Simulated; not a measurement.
Phonons of a relaxed structure of Os by density-functional perturbation theory (low response-accuracy setting, no LO–TO term) at Γ and zone-boundary points with q components 0 or ½ of the primitive reciprocal vectors. All values below come from r2SCAN (plane waves to 500 eV, PAW, scalar-relativistic). Γ-centred k-mesh 16×16×10, Fermi–Dirac smearing 0.05 eV. The values are rounded to 5 cm⁻¹; in metals and narrow-gap cells they move by 10 % and more with mesh and smearing.

```yaml
crystal:
  lattice:
    - [2.73835, 0.00000, 0.00000]
    - [-1.36917, 2.37148, 0.00000]
    - [0.00000, 0.00000, 4.31593]
  atoms:
    - { symbol: Os, position: [0.33333, 0.66667, 0.75000] }
    - { symbol: Os, position: [0.66667, 0.33333, 0.25000] }
```

Space group P6₃/mmc (No. 194), hcp (Mg type).

```tsv
q	wavenumbers (cm⁻¹; i marks imaginary)
Γ	0 (×3), 180 (×2), 220
M (½, 0, 0)	115, 130, 155, 175 (×2), 180
A (0, 0, ½)	120 (×4), 180 (×2)
L (½, 0, ½)	130 (×2), 155 (×2), 210 (×2)
```

Q: What do these wavenumbers say about the structure?

A: No instability shows at these points (nothing beyond 15i cm⁻¹, the threshold used here). Other wavevectors were not sampled, so this does not prove stability.

No spin polarisation in the result.
